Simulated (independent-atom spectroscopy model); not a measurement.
# CrB₂: microprobe k-ratios

Material: CrB₂, density 5.213 g/cm³ (from a cell in the Crystallography Open Database). k-ratios are calculated against notional pure-element standards by Monte Carlo with 8000 tracks; absorption is included, secondary fluorescence is not, and H to Be give no line. Absorption of lines under 1 keV comes from tables that are poor there, so their k-ratios are uncertain by tens of per cent; lines near an edge of the matrix are ill-defined too.

Input settings:

```yaml
task: "epma"
elements: ["Cr", "B"]
counts: [1, 2]
density: 5.213   # g/cm^3
beam_energy: 25.0   # keV
take_off_angle: 52.5   # deg
```

Beam 25 keV at normal incidence, take-off angle 52.5°.

| line | mass share (%) | k-ratio | k / mass fraction | escaping fraction | mean depth (nm) |
| --- | --- | --- | --- | --- | --- |
| Cr Kα | 70.6 | 0.673 | 0.95 | 0.97 | 760 |
| B Kα | 29.4 | 0.108 | 0.37 | 0.04 | 960 |

Run: 1.2 s of CPU time on 1 thread of Intel(R) Xeon(R) Processor @ 2.60GHz (shared host), peak memory 0.87 GiB. The time includes the standards where they had not yet been cached.
